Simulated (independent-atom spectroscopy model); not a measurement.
Angle-resolved photoemission from 0.64 nm MoSe₂ on SrTiO₃

Calculated: angle-resolved photoelectron peak ratio of a uniform film on a substrate, with effective attenuation lengths from TPP-2M inelastic mean free paths (nominal band gaps) corrected for elastic scattering by the single-scattering albedo, Dirac-Hartree-Slater cross sections, magic-angle geometry in the dipole approximation. Angles are from the surface normal. Film MoSe₂ (6.14 g/cm³) on SrTiO₃ (5.12 g/cm³), photon energy 1486.7 eV, peaks Mo 3p3/2 (film) and O 1s (substrate).

Attenuation lengths: 1.73 nm for the film peak in the film, 1.54 nm for the substrate peak in the film and 1.58 nm in the substrate.

The ratio is R = R∞·[1 − exp(−d/(L_f cos θ))]/exp(−d/(L_s cos θ)), with L_f and L_s the first two lengths and R∞ = 0.6499 the ratio of the bulk signals, which holds the third.

```csv
emission angle (°),film/substrate ratio
0,0.304
10,0.310
20,0.329
30,0.365
40,0.428
45,0.476
50,0.542
55,0.636
```
